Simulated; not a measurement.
Profile along the In–P line in InP (wurtzite)

InP (wurtzite)

```yaml
crystal:
  lattice:
    - [4.20697, 0.00000, 0.00000]
    - [-2.10349, 3.64334, 0.00000]
    - [0.00000, 0.00000, 6.90326]
  atoms:
    - { symbol: In, position: [0.33333, 0.66667, 0.00003] }
    - { symbol: In, position: [0.66667, 0.33333, 0.50003] }
    - { symbol: P, position: [0.33333, 0.66667, 0.37477] }
    - { symbol: P, position: [0.66667, 0.33333, 0.87477] }
```

Fields along a shortest In–P line of a (1 -1 0 0) plane (2.59 Å), from In to P, interpolated on the slice's grid (step about 0.2 Å). Computed with PBE (plane waves to 420 eV, PAW, scalar-relativistic). k mesh 9×9×5. Inside the PAW spheres the values are not all-electron values, and peaks at nuclei hang on which shells count as valence. InP was placed on the wurtzite prototype; in this space group it isn't among the measured cells at hand, so whether it has been observed is unchecked; the measured ambient cells at hand have space group No. 216. InP was relaxed with its symmetry unable to fall. The PAW data are the program's earlier set.

```json
[
 {"distance from In (Å)": "0.00", "valence electron density (e/Å³)": "10.30", "electron localisation function": "x"},
 {"distance from In (Å)": "0.13", "valence electron density (e/Å³)": "10.23", "electron localisation function": "x"},
 {"distance from In (Å)": "0.26", "valence electron density (e/Å³)": "8.68", "electron localisation function": "x"},
 {"distance from In (Å)": "0.39", "valence electron density (e/Å³)": "6.78", "electron localisation function": "x"},
 {"distance from In (Å)": "0.52", "valence electron density (e/Å³)": "4.85", "electron localisation function": "0.08"},
 {"distance from In (Å)": "0.65", "valence electron density (e/Å³)": "2.90", "electron localisation function": "0.15"},
 {"distance from In (Å)": "0.78", "valence electron density (e/Å³)": "1.46", "electron localisation function": "0.20"},
 {"distance from In (Å)": "0.91", "valence electron density (e/Å³)": "0.78", "electron localisation function": "0.22"},
 {"distance from In (Å)": "1.04", "valence electron density (e/Å³)": "0.51", "electron localisation function": "0.22"},
 {"distance from In (Å)": "1.17", "valence electron density (e/Å³)": "0.42", "electron localisation function": "0.34"},
 {"distance from In (Å)": "1.29", "valence electron density (e/Å³)": "0.42", "electron localisation function": "0.57"},
 {"distance from In (Å)": "1.42", "valence electron density (e/Å³)": "0.47", "electron localisation function": "0.76"},
 {"distance from In (Å)": "1.55", "valence electron density (e/Å³)": "0.55", "electron localisation function": "0.86"},
 {"distance from In (Å)": "1.68", "valence electron density (e/Å³)": "0.65", "electron localisation function": "0.89"},
 {"distance from In (Å)": "1.81", "valence electron density (e/Å³)": "0.75", "electron localisation function": "0.89"},
 {"distance from In (Å)": "1.94", "valence electron density (e/Å³)": "0.76", "electron localisation function": "0.77"},
 {"distance from In (Å)": "2.07", "valence electron density (e/Å³)": "0.65", "electron localisation function": "0.53"},
 {"distance from In (Å)": "2.20", "valence electron density (e/Å³)": "0.46", "electron localisation function": "x"},
 {"distance from In (Å)": "2.33", "valence electron density (e/Å³)": "0.23", "electron localisation function": "x"},
 {"distance from In (Å)": "2.46", "valence electron density (e/Å³)": "0.08", "electron localisation function": "x"},
 {"distance from In (Å)": "2.59", "valence electron density (e/Å³)": "0.05", "electron localisation function": "x"}
]
```

x: too close to a nucleus for the ELF to mean much.

Density on the In–P line (2.59 Å) at the local density minimum between In and the density peak near P, 1.2 Å from In: 0.41 e/Å³. ELF at that point: 0.4. Highest ELF in the table: 0.89, at 1.68 and 1.81 Å from In.
